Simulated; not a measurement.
According to r²SCAN (plane waves, PAW), GdAl$_{2}$Si$_{2}$ in the trigonal phase (P-3m1; Gd on 1a, Al on 2d, Si on 2d) relaxes to a = 4.182 Å, c = 6.684 Å. Against the elements it lies at -0.41 eV/atom, with no fitted shifts.

Electronic character: metallic (no gap). The magnetic state found is ferromagnetic. The net moment is 1.44 μB per atom.

The workflow started from a Materials Project entry (that database holds measured and hypothetical structures alike); the Crystallography Open Database files this formula in space group No. 164, but the cells were not matched. Whether it is the stable phase at ambient conditions was not checked. The r²SCAN relaxation kept the symmetry of its start; its stability against distortions is not shown here. Magnetic state: ferromagnetic, chosen from 4 collinear starts compared on coarse meshes (ties went to the first, and starts can fall back to one state), not a proven ground state. The 4f shell is in the valence, and the state reached may lie above the lowest one. Other orbital occupations within this spin state were not tried. No Hubbard U is applied. The references are the lowest solids computed at this level, not always the standard phases. Scalar-relativistic: spin–orbit coupling is off unless named, which matters more the heavier the elements.

Potentials: the later of the program's two PAW sets.
